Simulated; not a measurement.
The cell whose phonons are given is a generated cell of As: the first start was made by placing the elements on the sites of a structure type, and the end was not matched to a known phase here, so it may be hypothetical. Known forms of As include space group No. 166.

Phonons of a relaxed structure of As by density-functional perturbation theory (low response-accuracy setting, no LO–TO term) at Γ and zone-boundary points with q components 0 or ½ of the primitive reciprocal vectors. Computed with PBEsol (plane waves to 420 eV, PAW, scalar-relativistic). Γ-centred k-mesh 12×12×8, Fermi–Dirac smearing 0.05 eV. The values are rounded to 5 cm⁻¹; in metals and narrow-gap cells they move by 10 % and more with mesh and smearing.

```xyz
4
Lattice="4.5488 0.0000 0.0000 -2.2744 3.9394 0.0000 0.0000 0.0000 5.6425" Properties=species:S:1:pos:R:3 pbc="T T T"
As     0.0000     2.6263     0.1777
As     2.2744     1.3131     2.9989
As     2.2744     1.3131     5.4648
As     0.0000     2.6263     2.6436
```

Space group P6₃/mmc (No. 194).

| q | wavenumbers (cm⁻¹; i marks imaginary) |
|---|---|
| Γ | 0 (×3), 45 (×2), 75 (×2), 125, 170 (×2), 210, 230 |
| M (½, 0, 0) | 30i, 50, 70, 100 (×2), 105, 115, 120 (×2), 155, 215, 225 |
| A (0, 0, ½) | 30 (×4), 105 (×2), 120 (×4), 225 (×2) |
| L (½, 0, ½) | 10 (×2), 85 (×2), 125 (×2), 130 (×2), 155 (×2), 235 (×2) |

It is dynamically unstable: imaginary modes at M (½, 0, 0) (30i cm⁻¹).

Following the mode at M (½, 0, 0): The pattern moves As by 1.00 (largest amplitude of each element, relative to the largest of all) and lowers the symmetry to Pnma (No. 62) in a cell of 8 atoms. On relaxation it does not go back: it reaches I4/mmm (No. 139), 0.17 eV/atom below the parent; volume -19.7 %.

As is modelled in the tetragonal space group I4/mmm (No. 139), Pearson symbol tI4. Conventional cell: a = b = 3.8299 Å, c = 5.5319 Å, α = β = γ = 90.00°. As on 4e is surrounded by 1 As at 2.456 Å and 4 As at 2.726 Å and 1 As at 3.076 Å (octahedral). (Neighbours: up to the widest gap in distance over summed covalent radii, below 1.35, at either atom.)

No spin polarisation in the result.
